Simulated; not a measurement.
Consider the following.

Fe3Ge:
```
CELL_PARAMETERS angstrom
      0.00000     2.87478     2.87478
      2.87478     0.00000     2.87478
      2.87478     2.87478     0.00000
ATOMIC_POSITIONS crystal
  Fe 0.50000 0.50000 0.50000
  Fe 0.25000 0.25000 0.25000
  Fe 0.75000 0.75000 0.75000
  Ge 0.00000 0.00000 0.00000
```
The run is spin-polarised, in the one order tried: ferromagnetic.

This is the r²SCAN-relaxed structure.

### Question
All from DFT-r²SCAN with PAW potentials, unless another level is named. Estimate the Bader charges.

### Answer
Fe +0.08 to +0.17, Ge -0.32 e.

Space group Fm-3m. The first step of the workflow began from a Materials Project structure, measured or hypothetical; the Crystallography Open Database copy checked does not list it. COD files the formula under space group No. 194, so this cell is another polymorph or a model. Whether it is the stable phase at ambient conditions was not checked. Symmetry was held in the r²SCAN relaxation; its stability against distortions is not shown here. The final state is ferromagnetic, the only order run, not a proven ground state. Other orbital occupations within this spin state were not tried. For itinerant 3d metals, meta-GGAs of the SCAN family and hybrids are commonly reported to give too large moments.

Potentials: the later of the program's two PAW sets.
